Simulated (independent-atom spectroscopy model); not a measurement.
**X-ray reflectivity of LiNbO₃ / AlN / Nb₂O₅ / LiF / GaN**

Simulated: specular X-ray reflectivity by Parratt recursion with Névot-Croce roughness and Henke factors; no beam divergence or background; θ is the grazing angle of incidence, not 2θ. Photon energy 6930.3 eV; layers from the top.

```
 layer  density (g/cm³)  thickness (nm)  roughness of its top (nm)
LiNbO₃             4.35            15.5                       0.29
   AlN             3.16            1.81                       0.41
 Nb₂O₅             4.12            39.7                        0.6
   LiF             2.32            4.24                       0.23
   GaN             6.15       substrate                        0.8
```

(θ (°), log₁₀ R): (0.070, -0.01), (0.090, -0.01), (0.110, -0.01), (0.130, -0.02), (0.150, -0.02), (0.170, -0.03), (0.190, -0.03), (0.210, -0.03), (0.230, -0.04), (0.250, -0.05), (0.270, -0.06), (0.290, -0.07), (0.310, -0.11), (0.330, -0.26), (0.350, -0.69), (0.370, -0.38), (0.390, -1.42), (0.410, -0.61), (0.430, -1.55), (0.450, -1.20), (0.470, -1.07), (0.490, -2.23), (0.510, -1.60), (0.530, -1.34), (0.550, -2.09), (0.570, -2.07), (0.590, -1.45), (0.610, -1.64), (0.630, -2.91), (0.650, -1.97), (0.670, -1.67), (0.690, -1.99), (0.710, -3.94), (0.730, -2.29), (0.750, -2.09), (0.770, -2.61), (0.790, -3.52), (0.810, -2.37), (0.830, -2.32), (0.850, -2.96)

The reflectivity stays below one half from 0.35° on. Away from its ends the grid shows 8 minima deeper than 0.02 in log₁₀ R, and log₁₀ R is -3.0 at 0.85°.
